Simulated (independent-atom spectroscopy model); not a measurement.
## Sc₃IrC₄: X-ray fluorescence

Material: Sc₃IrC₄, density 6.732 g/cm³ (from a cell in the Crystallography Open Database). Calculated with the Sherman equation for a thick sample under monochromatic light: primary fluorescence only, ideal detector. Only a fixed set of main lines is modelled (Kα, Kβ; from Sc Lℓ, Lη, Lα, Lβ1-4,6,15, Lγ1-3; from Gd Mα and Mβ, which are rough), and Siegbahn partners within 80 eV are merged at their weighted mean. Lines under 1 keV or 0.3 % are left out.

Conditions: 20.216 keV photons, incidence 90°, take-off 30° from the surface.

```csv
energy (keV),assignment,relative intensity,depth (μm)
1.979,"Ir Mα1,2",2.2,0.80
2.052,Ir Mβ,0.90,0.76
4.089,"Sc Kα1,2",4.5,1.3
4.460,"Sc Kβ1,3",0.72,1.6
8.041,Ir Lℓ,3.6,4.1
9.167,"Ir Lα1,2",100.0,5.5
9.650,Ir Lη,1.8,6.1
10.510,Ir Lβ4,11.2,7.3
10.525,Ir Lβ6,1.6,7.3
10.708,Ir Lβ1,81.6,7.6
10.868,Ir Lβ3,14.4,7.8
10.919,"Ir Lβ2,15",26.5,7.9
12.513,Ir Lγ1,13.0,6.3
12.841,Ir Lγ2,2.1,5.4
12.924,Ir Lγ3,2.7,5.4
```

The depth is the 1/e sampling depth of each line in this geometry.

Q: How do the shares of the listed intensity compare with the atomic fractions?

A: Ir: 98.0 % of the intensity, 12.5 % of the atoms; Sc: 2.0 % of the intensity, 37.5 % of the atoms. Excitation, fluorescence yield and absorption in the matrix differ from line to line. No peak is listed for C (not excited, outside the range or under the cut).
